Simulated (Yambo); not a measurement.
Yambo run on Cd2TeSe (space group P3m1, No. 156). The wavefunctions come from this Quantum ESPRESSO step (PBE, PseudoDojo stringent norm-conserving files, scalar-relativistic):

```
&CONTROL
  calculation = 'nscf'
  pseudo_dir = './pseudo'
  outdir = './out'
/
&SYSTEM
  ibrav = 0
  nat = 4
  ntyp = 3
  ecutwfc = 120.0
  ecutrho = 480.0
  occupations = 'fixed'
  force_symmorphic = .true.
  nbnd = 438
/
&ELECTRONS
  conv_thr = 4e-09
  diago_full_acc = .true.
  diago_thr_init = 1e-08
/
ATOMIC_SPECIES
Se 78.9710 Se.upf
Cd 112.4140 Cd.upf
Te 127.6000 Te.upf
CELL_PARAMETERS angstrom
  4.445502403806   0.000000000000   0.000000000000
 -2.222751201903   3.849918014280   0.000000000000
  0.000000000000   0.000000000000   7.268434394000
ATOMIC_POSITIONS crystal
Se   0.666666667000   0.333333333000   0.121468856900
Cd   0.666666667000   0.333333333000   0.483800571700
Cd   0.000000000333   0.000000000000   0.014910314900
Te   0.000000000333   0.000000000000   0.627830256500
K_POINTS automatic
3 3 2 0 0 0
```

Yambo input:

```
rim_cut
gw0
dyson
el_el_corr
HF_and_locXC
ppa
em1d
RandQpts= 1000000
RandGvec= 1 Ry
EXXRLvcs= 120 Ry
VXCRLvcs= 480 Ry
Chimod= "HARTREE"
% BndsRnXp
 22 | 436 |
%
NGsBlkXp= 12 Ry
% LongDrXp
 1.0 | 1.0 | 1.0 |
%
PPAPntXp= 27.2114 eV
% GbndRnge
 1 | 436 |
%
GTermKind= "BG"
DysSolver= "n"
ExtendOut
% QPkrange
 1 | 1 | 44 | 45 |
 2 | 2 | 44 | 45 |
 5 | 5 | 44 | 45 |
 6 | 6 | 44 | 45 |
%
```

k points by index: 1 = Γ, 2 = A, 5 = K, 6 = H.

Resulting energies as the program prints them:

```
#    K-point    Band    Eo [eV]    E [eV]    E-Eo [eV]    Vxc [eV]    Vnlxc [eV]    Sc|Eo [eV]    Sc|E [eV]    dSc/dw|Eo [eV]    Re(Z)    Im(Z)
#
    1    44    0.000000    -0.677605    -0.677605    -14.57261    -16.77279    1.346099    1.522577    -7.086020    0.793392    -0.001434
    1    45    0.271942    0.302667    0.030725    -11.67482    -7.956467    -3.680288    -3.687625    -6.476113    0.807757    -0.001381
    2    44    -0.168004    -0.878859    -0.710854    -14.04700    -16.27002    1.327480    1.512164    -7.068667    0.793794    -0.001440
    2    45    1.540395    1.598298    0.057903    -11.65677    -7.707159    -3.877602    -3.891707    -6.615064    0.804439    -0.001413
    5    44    -1.894602    -2.689531    -0.794929    -12.82662    -15.54558    1.710599    1.924025    -7.304744    0.788364    -0.001528
    5    45    3.533340    3.282693    -0.250647    -8.523396    -5.017107    -3.813827    -3.756937    -6.179524    0.814931    -0.001411
    6    44    -1.160017    -1.869976    -0.709959    -13.43491    -15.76167    1.428997    1.616799    -7.197036    0.790832    -0.001474
    6    45    2.943746    2.992620    0.048874    -11.22535    -7.188459    -3.976217    -3.988014    -6.551765    0.805947    -0.001415
```
(The two width columns are left out.) Convergence of these settings isn't established.

Spin-orbit coupling is not included.

Geometry relaxed with PBEsol.

The structure is a Materials Project entry; no match was found in the copy of COD used, and its stability was not checked.
